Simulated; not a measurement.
The relaxed structure here is a generated cell of TiSi2: the first start was made by a random draw of sites in a space group, and the end was not matched to a known phase here, so it may be hypothetical. Known forms of TiSi2 include space group No. 63, 70.

One stationary structure of TiSi₂. Level of theory: PBEsol (plane waves to 420 eV, PAW, scalar-relativistic).

```xyz
6
Lattice="4.8244 0.0000 0.0000 -2.4122 4.1781 0.0000 0.0000 0.0000 4.8471" Properties=species:S:1:pos:R:3 pbc="T T T"
Si    -1.2053     2.0895     2.6998
Si     0.0000     4.1772     2.6998
Si     1.2053     2.0895     2.6998
Si     0.0000     0.0000     1.1982
Ti     0.0000     0.0000     3.7237
Ti     2.4122     1.3927     0.2721
```

Q: Determine the symmetry and give the standard cell with its independent sites.

A: Space group P3m1 (No. 156); a = 4.824 Å, b = 4.824 Å, c = 4.847 Å, α = 90.00°, β = 90.00°, γ = 120.00°

```csv
atom,site,symmetry,x,y,z
Si,3d,.m.,0.0002,0.5001,0.5570
Si,1a,3m.,0.0000,0.0000,0.2472
Ti,1a,3m.,0.0000,0.0000,0.7682
Ti,1c,3m.,0.6667,0.3333,0.0561
```

Q: Give the shortest distances between elements (the closest pairs, up to four, under 3.6 Å).

A: Si–Ti 2.32 Å; Si–Si 2.41 Å; Ti–Ti 3.12 Å.

```json
{
 "volume_per_atom": "16.28 Å³",
 "band_gap": "no gap (metallic)",
 "Density of states at the Fermi level": "about 0.79 states/eV/atom (0.05 eV Fermi–Dirac broadening, 11×11×10 k-mesh)"
}
```

No spin polarisation in the result.

The run could not lose the symmetry of its start: the end is stationary, and may be a saddle point rather than a minimum.
